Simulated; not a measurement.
Consider the following.

MgO:
```xyz
2
Lattice="0.0000 2.1037 2.1037 2.1037 0.0000 2.1037 2.1037 2.1037 0.0000" Properties=species:S:1:pos:R:3 pbc="T T T"
Mg     2.1037     2.1037     2.1037
O      0.0000     0.0000     0.0000
```

This is the r²SCAN-relaxed structure.

Problem. All from r²SCAN (plane waves, PAW), unless another level is named. Estimate the Bader charges.

Solution. Mg +1.74, O -1.74 e.

Space group Fm-3m (rock salt). The r²SCAN relaxation reached it from a distorted trigonal start of lower symmetry. The volume moved by -16 % from the start of the relaxation.

Potentials: the earlier of the program's two PAW sets. The files were generated under PBE; for other functionals the program regenerates the frozen cores, and for LDA and PBEsol the local potential too.
